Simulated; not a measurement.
**⁵³Cr nuclear quadrupole resonance in MgCr₂O₇**

Cell: a Materials Project structure (computed, not necessarily an observed phase), taken as it stands.

Space group P2_1 (No. 4); a = 6.4001, b = 6.5880, c = 7.7171 Å, β = 109.14°.

| site | Wyckoff | site symmetry | x | y | z |
| --- | --- | --- | --- | --- | --- |
| Mg | 2a | 1 | 0.8899 | 0.1214 | 0.3486 |
| Cr3 | 2a | 1 | 0.1025 | 0.1396 | 0.7905 |
| Cr5 | 2a | 1 | 0.6507 | 0.6813 | 0.7822 |
| O7 | 2a | 1 | 0.4098 | 0.3695 | 0.3541 |
| O9 | 2a | 1 | 0.9421 | 0.7700 | 0.4089 |
| O11 | 2a | 1 | 0.5685 | 0.0310 | 0.2657 |
| O13 | 2a | 1 | 0.8140 | 0.4083 | 0.2342 |
| O15 | 2a | 1 | 0.1261 | 0.0664 | 0.2343 |
| O17 | 2a | 1 | 0.2869 | 0.2629 | 0.9829 |
| O19 | 2a | 1 | 0.8742 | 0.1246 | 0.8308 |

One atom of each set is listed.

Method: Kohn–Sham DFT, r2SCAN, plane waves and PAW, scalar-relativistic, 500 eV cutoff, Γ-centred 4×4×3 k-points, Fermi–Dirac smearing 0.02 eV.

⁵³Cr: I = 3/2, Q = -150.0 mb (year-2017 value). Static lattice, zero field.

(1) At which frequencies do the ⁵³Cr NQR lines lie?

Answers

(1) For I = 3/2 there is one line, ν = (|C_Q|/2)(1 + η²/3)^½.

| site | atoms | V_zz (10²¹ V/m²) | C_Q (MHz) | η | line frequencies (MHz) |
| --- | --- | --- | --- | --- | --- |
| Cr3 | 2 | 2.97 | -10.8 | 0.87 | 6.02 |
| Cr5 | 2 | 3.76 | -13.7 | 0.40 | 7.00 |

At this cell the r2SCAN pressure is -6 GPa, so with r2SCAN the cell would shrink if it were relaxed. The entry's cell may itself be off. The largest force is 1.7 eV/Å, so the atoms aren't at the calculated equilibrium and relaxing them would move these values.

Cost: the run behind this (20 atoms in its input) took 4.2 min of wall time on one thread of Arm Neoverse V1. The command was `dft run input.yaml --threads 1 --pin off --max-ram 2560MiB --backend cpu --events-out ev --progress --plain --runs-dir out`. The host was shared with other jobs. The program was a development build.
